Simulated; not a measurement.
GaN:
Space group Fm-3m (No. 225); a = b = c = 4.268 Å, α = β = γ = 90.00°

```csv
atom,site,symmetry,x,y,z
N,4a,m-3m,0.0000,0.0000,0.0000
Ga,4b,m-3m,0.5000,0.5000,0.5000
```
(The calculation used a cell of 2 atoms; values per cell refer to that cell.)

Relaxed with PBE. Independent-particle spectrum: no excitons, no local fields, no scissors shift; 0.1 eV broadening; ε₁ of the summed bands alone.

Q: Tabulate the dielectric function from the unnamed program at the PBE level (PAW).

A: 

| E (eV) | ε₁ xx | ε₂ xx |
|---|---|---|
| 0.0 | 8.51 | 0.00 |
| 0.5 | 8.57 | 0.00 |
| 1.0 | 8.76 | 0.00 |
| 1.5 | 9.11 | 0.00 |
| 2.0 | 9.73 | 0.00 |
| 2.5 | 10.99 | 0.54 |
| 3.0 | 11.71 | 1.19 |
| 3.5 | 13.67 | 3.25 |
| 4.0 | 13.34 | 5.27 |
| 4.5 | 13.96 | 6.96 |
| 5.0 | 14.87 | 13.40 |
| 5.5 | 9.24 | 15.72 |
| 6.0 | 5.57 | 18.53 |
| 6.5 | -6.52 | 14.70 |
| 7.0 | -5.06 | 6.91 |
| 7.5 | -1.65 | 6.03 |
| 8.0 | -0.51 | 5.14 |
| 8.5 | -1.26 | 5.86 |
| 9.0 | -0.89 | 4.31 |
| 9.5 | -0.11 | 4.38 |
| 10.0 | 0.46 | 4.09 |
| 10.5 | 0.95 | 4.54 |
| 11.0 | -1.03 | 8.24 |
| 11.5 | -2.31 | 5.98 |
| 12.0 | -3.52 | 4.36 |

Q: From ε at 3.3 eV (xx: 13.07 + 1.62i), find n, k, the normal reflectivity and the absorption coefficient.

A: n = 3.62, k = 0.224, R = 32 %, α = 2kE/ħc = 75000 cm⁻¹.

With all bands, ε∞ without local fields is 8.67. DFPT, with local fields, gives 8.55.

This is a known high-pressure phase of the composition, computed here at zero pressure and temperature. The PBE relaxation kept the symmetry of its start; phonons on a q-mesh show no instability. Scalar-relativistic: spin–orbit coupling is off unless named, which matters more the heavier the elements.

Potentials: the later of the program's two PAW sets.
